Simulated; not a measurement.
KMnF3:
```
KMnF3
1.0
   -2.93591     2.93591     4.19862
    2.93591    -2.93591     4.19862
    2.93591     2.93591    -4.19862
K Mn F
2 2 6
Direct
  0.25000   0.75000   0.50000
  0.75000   0.25000   0.50000
  0.50000   0.50000   0.00000
  0.00000   0.00000   0.00000
  0.75000   0.75000   0.00000
  0.25000   0.25000   0.00000
  0.28190   0.78190   0.06379
  0.71810   0.21810   0.93621
  0.78190   0.71810   0.50000
  0.21810   0.28190   0.50000
```
The run is spin-polarised.

Relaxed with r²SCAN. The run started spin-polarised and ended antiferromagnetic.

Problem. Give charges and volumes of the independent atoms from Bader basins, plane-wave PAW r²SCAN.

Solution. 

```
atom  Bader charge (e)  Bader volume (Å³)
----  ----------------  -----------------
K1               +0.90               18.6
Mn3              +1.62                9.5
Mn4              +1.62                9.5
F5               -0.84               14.9
F7               -0.84               14.7
```

Space group I4/mcm. The workflow started from a Materials Project entry (that database holds measured and hypothetical structures alike); the Crystallography Open Database copy checked does not list it. COD files the formula under space group No. 221, so this cell is another polymorph or a model. Its standing as an ambient phase is unchecked. Symmetry was held in the r²SCAN relaxation, as lowered by the spin order; its stability against distortions is not shown here. Magnetic state: antiferromagnetic, chosen from 5 collinear starts compared on coarse meshes (ties went to the first, and starts can fall back to one state), not a proven ground state. Other orbital occupations within this spin state were not tried. No Hubbard U is applied.

Potentials: the later of the program's two PAW sets.
